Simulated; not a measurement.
LaN in space group P6_3mc (No. 186; La on 2b, N on 2b) under volume change, DFT-r²SCAN with PAW potentials, shape and atoms relaxed at each volume.

```csv
V (Å³/atom),E − E(relaxed) (meV/atom),P (GPa),gap on the k-mesh (eV)
19.943,54.8,9.94,1.29
20.601,22.6,5.91,1.45
21.258,5.3,2.64,1.47
21.916,0.0,0.00,1.47
22.573,4.8,-2.31,1.47
23.231,18.7,-4.44,1.48
23.888,40.9,-6.36,1.50
```

Q: What does a third-order Birch–Murnaghan fit give for V₀, B₀ and B′?

A: V₀ = 21.90 Å³/atom, B₀ = 86.4 GPa, B′ = 4.2.

The first step of the workflow began from a Materials Project structure, measured or hypothetical; the Crystallography Open Database copy checked does not list it. COD files the formula under space group No. 225. Its standing as an ambient phase is unchecked. The cell was relaxed with r²SCAN under the symmetry of its start; whether a distortion lowers the energy is not shown. Spin–orbit coupling is left out wherever it is not named.

Potentials: the later of the program's two PAW sets.
